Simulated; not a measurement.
# Tunnel barriers from complex bands

Candidates compared on computed values. For a tunnel junction or a leaky gate film, the slowest evanescent state at the electrodes' Fermi level sets the resistance.

MgO serves as the reference. The Fermi level is put at mid-gap. Of the planes computed for each crystal, the one with the slowest decay is listed. Wanted: the thickness for 4 decades of attenuation, and how many decades a 2.0 nm film gains over the reference.

Levels of theory: plane, in the cell as filed, gap, decay constant k, slowest state: r²SCAN, complex band structure, on cells taken as filed or relaxed beforehand.

The figures follow from the printed values by these rules: decades per nm = 2k × 10 Å/ln 10 = 8.686 k; thickness = 4/(decades per nm); extra decades of a 2.0 nm film = 2.0 × (row − reference).

```tsv
crystal	plane, in the cell as filed	gap on the mesh (eV)	k at mid-gap (1/Å)	planes computed	slowest state	decades per nm	thickness (nm)	decades beyond the reference
MgO (rock salt), reference	(111)	5.76	0.362	3	at Γ	3.144	1.27	0.0
Ca3WO6 (P2₁/c, mP20)	(010)	3.41	0.353	1	at Γ	3.066	1.30	−0.2
NaCdVO4 (Cmcm, oS28)	(110)	2.99	0.512	3	off Γ	4.447	0.90	2.6
Na3MoO3F3 (R3, hR10)	(110)	4.45	0.582	1	off Γ	5.055	0.79	3.8
```

Not checked to be the ambient phase: Ca3WO6 (P2₁/c, mP20); NaCdVO4 (Cmcm, oS28); Na3MoO3F3 (R3, hR10). Run without spin polarisation: NaCdVO4 (Cmcm, oS28). Cells under pressure at the level used (negative: too large): Ca3WO6 (P2₁/c, mP20) −7 GPa, NaCdVO4 (Cmcm, oS28) −7 GPa. Spin–orbit coupling is left out unless named; no shift is given for Ca3WO6 (P2₁/c, mP20), NaCdVO4 (Cmcm, oS28), Na3MoO3F3 (R3, hR10).

Worked for Na3MoO3F3 (R3, hR10):

1. decades per nm: 8.686 × 0.582 = 5.055
2. thickness: 4/5.055 = 0.79 nm
3. decades beyond the reference: 2.0 × (5.055 − 3.144) = 3.8

The steps for MgO:

- decades per nm: 8.686 × 0.362 = 3.144
- thickness: 4/3.144 = 1.27 nm

Ranking by decades per nm, highest first: Na3MoO3F3 (R3, hR10) (5.055 ± 0.30), NaCdVO4 (Cmcm, oS28) (4.447 ± 0.27), MgO (3.144 ± 0.19) ≈ Ca3WO6 (P2₁/c, mP20) (3.066 ± 0.18). The ± follows from allowances picked for this note (decay constant k 6 %), carried to first order and added in quadrature; ≈ joins neighbours closer than their two ± added in quadrature. On this figure 2 of 3 candidates do clearly better than the reference.

The gaps are the functional's own, as a rule smaller than measured ones, and k shrinks with them; planes not computed could decay more slowly; interface matching and symmetry filtering by the electrodes are not included. Where several phases of a formula are at hand, those over 0.1 eV/atom above the lowest were not drawn (by r²SCAN where it compared them, else by the largest value; a layered or molecular lowest phase counts only with a dispersion term); other phases could lie lower still. Crystals of Pb, Bi, Tl or Hg, those whose gap spin–orbit coupling moves by over 0.3 eV, and those of Te, I or Sb with no such test at hand were not drawn. Values belong to the structures named, which need not be the stable ones; other polymorphs differ. Rows were sampled with a lean to familiar crystals, related or not, whatever their agreement with measurement; tables with many equal figures were not kept. Limits of the draw: gap over 1 eV, no layered crystals, primitive or conventional cells alone; no unfamiliar magnets, and cubic perovskites only if shown or known to be stable. As a rule kept out of such tables: 4f compounds, open-shell compounds run without a Hubbard term, cells found unstable in the tests at hand, cells close to a higher symmetry, and runs set to a pressure or over 12 % in volume from the crystal's fullest run.
